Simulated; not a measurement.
Input file for the program:

Input:
```yaml
crystal:
  lattice:
    - [-2.0277782113, 2.0277782113, 2.0277782113]
    - [2.0277782113, -2.0277782113, 2.0277782113]
    - [2.0277782113, 2.0277782113, -2.0277782113]
  atoms:
    - { symbol: Na, position: [0.0, 0.0, 0.0] }
kpoints:
  mp_grid: { grid: [14, 14, 14] }
basis: { xc_grid: 2 }
hamiltonian:
  xc: lda
  pseudopotentials: { kind: paw }
scf:
  occupations: { method: gaussian, width: 0.1 }
relax:
  f_tol: 0.01
  max_steps: 60
  cell: { stress_tol: 0.008 }
output: { eigenvalues: true }
```

Output (shortened):

```
Pseudopotential: Na, paw, valence charge 9
Functional definition: SPW92
Crystal: 1 atoms, lattice volume = 33.352 Å³
Basis set: ecut = 420 eV, 627 PW (Γ), exchange–correlation on 48×48×48 points (8 copies of the dense FFT grid, shifted against one another)
Bands: 9, of which v1, the nominal top of the filled ones, is band 5 counted from 1 (4 counted from 0)
Symmetry: 48 space group operations
Space group: Im-3m (ITA 229), of the structure as read, at distance tolerance 3.2e-5 Å
k-points: 104 of 2744
SCF iter   1: F=—  HF=-1466.612418 eV  |F-HF|=—  |Δ(HF+E_count)|=         —  Δρ=5.62e-3  dr2=4.30e-3  ethr=1.77e-3  ⟨swp⟩=5.0  Hψ=6053  notcnv=0
preconditioner: auto → Kerker (q_TF=auto, 2.193 Å⁻¹)
SCF iter   2: F=—  HF=-1466.608882 eV  |F-HF|=—  |Δ(HF+E_count)|=   3.54e-3  Δρ=1.52e-3  dr2=3.70e-4  ethr=4.78e-5  ⟨swp⟩=2.3  Hψ=2229  notcnv=0
SCF iter   3: F=—  HF=-1466.608757 eV  |F-HF|=—  |Δ(HF+E_count)|=   1.25e-4  Δρ=2.41e-4  dr2=1.33e-5  ethr=4.12e-6  ⟨swp⟩=2.1  Hψ=1341  notcnv=0  defer=2
SCF iter   4: F=—  HF=-1466.608773 eV  |F-HF|=—  |Δ(HF+E_count)|=   1.57e-5  Δρ=4.99e-5  dr2=5.08e-7  ethr=1.47e-7  ⟨swp⟩=1.5  Hψ=1001  notcnv=0  defer=2
iter 5 did not close the SCF: its close was put off for the readings that it lacked (scf_convergence_deferred on its scf_iter line)
SCF iter   5: F=-1466.608773 eV  HF=-1466.608773 eV  |F-HF|=1.19e-8  |Δ(HF+E_count)|=   1.49e-7  Δρ=1.61e-5  dr2=6.74e-8  ethr=5.64e-9  ⟨swp⟩=2.0  Hψ=1360  notcnv=0  defer=2
SCF iter   6: F=-1466.608773 eV  HF=-1466.608773 eV  |F-HF|=1.60e-10  |Δ(HF+E_count)|=   1.13e-8  Δρ=2.26e-6  dr2=2.86e-9  ethr=7.49e-10  ⟨swp⟩=3.3  Hψ=3656  notcnv=0
SCF 1 converged in 6 iterations: F = -1466.608773 eV  dr2 = 2.86e-9
relax step   1: F+E_penalty+E_count = -1466.60877295 eV  Δ(F+E_penalty+E_count) = +0.000e0 eV  max|allowed force component| = 0.000e0 eV/Å  Δτ_max = 0.0000 Å  P = -0.017 GPa  Ω = 33.352 Å³  (6 SCF iters, dr2 threshold 1.00e-7 eV, accepted)
Crystal: 1 atoms, lattice volume = 33.339 Å³
iter 1 solved again at ethr=4.28e-11 eV; its pass at ethr=3.10e-3 eV (dr2=3.85e-9 eV) is discarded
SCF iter   1: F=—  HF=-1466.608774 eV  |F-HF|=—  |Δ(HF+E_count)|=         —  Δρ=2.67e-6  dr2=1.55e-9  ethr=4.28e-11  ⟨swp⟩=3.4  Hψ=9135  notcnv=0
preconditioner: auto → Kerker (q_TF=auto, 2.193 Å⁻¹)
SCF iter   2: F=-1466.608774 eV  HF=-1466.608774 eV  |F-HF|=2.48e-10  |Δ(HF+E_count)|=  4.37e-11  Δρ=1.32e-6  dr2=4.29e-10  ethr=7.62e-12  ⟨swp⟩=2.1  Hψ=3091  notcnv=0
SCF 2 converged in 2 iterations: F = -1466.608774 eV  dr2 = 4.29e-10
relax step   2: F+E_penalty+E_count = -1466.60877420 eV  Δ(F+E_penalty+E_count) = -1.251e-6 eV  max|allowed force component| = 0.000e0 eV/Å  Δτ_max = 0.0000 Å  P = -0.013 GPa  Ω = 33.339 Å³  energy of the carried Pulay correction = +6.893e-8 eV  (2 SCF iters, …
Crystal: 1 atoms, lattice volume = 33.291 Å³
iter 1 solved again at ethr=1.24e-9 eV; its pass at ethr=3.10e-3 eV (dr2=1.12e-7 eV) is discarded
SCF iter   1: F=—  HF=-1466.608776 eV  |F-HF|=—  |Δ(HF+E_count)|=         —  Δρ=1.31e-5  dr2=6.83e-8  ethr=1.24e-9  ⟨swp⟩=2.6  Hψ=8899  notcnv=0
preconditioner: auto → Kerker (q_TF=auto, 2.194 Å⁻¹)
SCF iter   2: F=—  HF=-1466.608776 eV  |F-HF|=—  |Δ(HF+E_count)|=   2.37e-8  Δρ=7.15e-6  dr2=2.52e-8  ethr=7.59e-10  ⟨swp⟩=2.0  Hψ=1251  notcnv=0
SCF iter   3: F=—  HF=-1466.608776 eV  |F-HF|=—  |Δ(HF+E_count)|=   1.17e-8  Δρ=2.21e-6  dr2=2.93e-9  ethr=2.80e-10  ⟨swp⟩=1.0  Hψ=944  notcnv=0
SCF iter   4: F=-1466.608776 eV  HF=-1466.608776 eV  |F-HF|=6.16e-11  |Δ(HF+E_count)|=   1.08e-9  Δρ=6.49e-7  dr2=1.13e-10  ethr=4.77e-12  ⟨swp⟩=2.5  Hψ=3169  notcnv=0
SCF 3 converged in 4 iterations: F = -1466.608776 eV  dr2 = 1.13e-10
relax step   3: F+E_penalty+E_count = -1466.60877642 eV  Δ(F+E_penalty+E_count) = -2.225e-6 eV  max|allowed force component| = 0.000e0 eV/Å  Δτ_max = 0.0000 Å  P = +0.000 GPa  Ω = 33.291 Å³  energy of the carried Pulay correction = +3.302e-7 eV  (4 SCF iters, …
Crystal: 1 atoms, lattice volume = 33.291 Å³
iter 1 solved again at ethr=2.75e-8 eV; its pass at ethr=3.10e-3 eV (dr2=2.47e-6 eV) is discarded
SCF iter   1: F=—  HF=-1466.608778 eV  |F-HF|=—  |Δ(HF+E_count)|=         —  Δρ=6.98e-7  dr2=1.23e-10  ethr=2.75e-8  ⟨swp⟩=3.7  Hψ=8873  notcnv=0
preconditioner: auto → Kerker (q_TF=auto, 2.194 Å⁻¹)
SCF iter   2: F=—  HF=-1466.608776 eV  |F-HF|=—  |Δ(HF+E_count)|=   1.87e-6  Δρ=3.86e-7  dr2=5.20e-11  ethr=1.36e-12  ⟨swp⟩=2.5  Hψ=1458  notcnv=0
SCF iter   3: F=—  HF=-1466.608776 eV  |F-HF|=—  |Δ(HF+E_count)|=  2.98e-11  Δρ=1.66e-7  dr2=7.32e-12  ethr=5.78e-13 (applied; sched 1.00e-12)  ⟨swp⟩=1.2  Hψ=960  notcnv=0
SCF iter   4: F=—  HF=-1466.608776 eV  |F-HF|=—  |Δ(HF+E_count)|=    0.00e0  Δρ=3.79e-8  dr2=5.09e-13  ethr=8.13e-14 (applied; sched 1.00e-12)  ⟨swp⟩=2.3  Hψ=1405  notcnv=0
SCF iter   5: F=-1466.608776 eV  HF=-1466.608776 eV  |F-HF|=4.55e-13  |Δ(HF+E_count)|=  2.27e-13  Δρ=1.61e-8  dr2=1.97e-14  ethr=1.00e-12  ⟨swp⟩=3.5  Hψ=2363  notcnv=0
SCF 4 converged in 5 iterations: F = -1466.608776 eV  dr2 = 1.97e-14
relax step   4: F+E_penalty+E_count = -1466.60877613 eV  Δ(F+E_penalty+E_count) = +2.954e-7 eV  max|allowed force component| = 0.000e0 eV/Å  Δτ_max = 0.0000 Å  P = +0.000 GPa  Ω = 33.291 Å³  stress off target by 1.02e-4 GPa  SCF on the basis re-selected at …
basis re-selected at this cell: Δ(F+E_penalty+E_count) = +2.954e-7 eV, ΔP = +0.000 GPa vs the last step
SCF converged after 5 iterations
Stability not checked: this state was not tested for a lower state beside it, because too few of the mixer's solves of this state at the end of the SCF gave a …
Free energy (F): -1466.608776 eV
Harris-Foulkes:  -1466.608776 eV  (|F-HF|=4.55e-13)
Internal energy: -1466.605851 eV  (E = F + TS)
E sigma→0 (E₀):  -1466.607314 eV
Entropy (-TS):   -0.002925 eV (-2.925 meV/atom)
Fermi energy:    2.014912 eV
--- Per-component energies (eV) ---
  E_band       = -237.263022
  E_kinetic    = 120.248804
  E_local      = -1410.762483  (includes V_loc(G=0)·N_el)
  E_nonlocal   = 116.670341
  E_hartree    = 512.871618
  E_xc         = -37.466209
  E_vxc        = -48.749844  (∫ρ·V_xc dr)
  E_paw        = -244.670232  (= ΣΔE_a)
  E_vpaw       = -40.413068  (= ΣTr[D̂ρ^β])
  E_aug_tail   = -0.000011  (compensation charges beyond the density's cutoff)
  E_ewald      = -523.638568
  E_core_change = 0.140890  (= ΣΔE_core)
  E_smearing   = -0.002925  (= −TS)
  E_closure    = 0.000000  (closes the sum)
  Σ components = -1466.608776   (vs F -1466.608776, Δ=0.00e0)
  [band-id]    e_kinetic+e_local+e_nonlocal+2·e_hartree+e_vxc+e_vpaw+e_augmentation_tail = -237.263026   (vs E_band -237.263022, Δ=-3.74e-6)
--- Forces (eV/Å), atoms counted from 1 ---
  atom   1  Na     0.00000000     0.00000000     0.00000000
  max |Σ_I F_I| component: 0.0 eV/Å
--- Stress (GPa, compression-positive) ---
        0.000102       0.000000       0.000000
        0.000000       0.000102       0.000000
        0.000000       0.000000       0.000102
  P = ⅓ Tr σ = 0.0001 GPa (0.001 kbar)
--- Band table (eV; the first three rows and the last of 104) ---
  k-point 0: bands = ["-50.3619", "-22.8465", "-22.8465", "-22.8465", "-1.4699", "14.3842", "14.3842", "14.3842", "15.5585"]
  k-point 1: bands = ["-50.3618", "-22.8491", "-22.8474", "-22.8465", "-1.3731", "13.2057", "13.8088", "14.0569", "14.8285"]
  k-point 2: bands = ["-50.3613", "-22.8566", "-22.8498", "-22.8465", "-1.0839", "11.2442", "12.9217", "13.4567", "13.9613"]
  k-point 103: bands = ["-50.3555", "-22.8844", "-22.8844", "-22.8844", "6.8004", "6.8004", "7.2706", "7.2706", "7.2706"]
--- Relaxed structure (3 steps of the walk, 3 accepted, 1 SCFs on fresh bases) ---
  F+E_penalty+E_count = -1466.60877613 eV   max|allowed force component| = 0.000e0 eV/Å   (the final SCF, on the basis selected at the relaxed cell)
  cell:  # Å, volume = 33.2909 Å³
    - [-2.0265397002507233, 2.0265397002507233, 2.0265397002507233]
    - [2.0265397002507233, -2.0265397002507233, 2.0265397002507233]
    - [2.0265397002507233, 2.0265397002507233, -2.0265397002507233]
  atoms:
    - { symbol: Na, position: [0.0, 0.0, 0.0] }
```

Cost: roughly 7 core-seconds on shared cores.

Symmetry was held in the LDA relaxation.

Potentials: the later of the program's two PAW sets.

The program is a plane-wave DFT code.
